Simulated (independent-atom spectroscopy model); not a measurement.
Model calculation of the refractive index n = 1 − δ + i β from Henke atomic scattering factors, independent atoms; the tables cover 30 eV to 30 keV.

The intended calculation: Ca₂Zn₃Ag, density 5 g/cm³, photon energy 1486.7 eV.

**Question.** This was typed. What does the program do?

```yaml
formula: Ca2Zn3Ag
density: 0.5   # g/cm3
photon_energy: 1486.7   # eV
```

**Answer.** It runs and returns δ = 3.976e-05, β = 1.240e-05. The density was typed ten times too small, and δ and β scale with it. The sound input gives δ = 3.976e-04 and β = 1.240e-04.
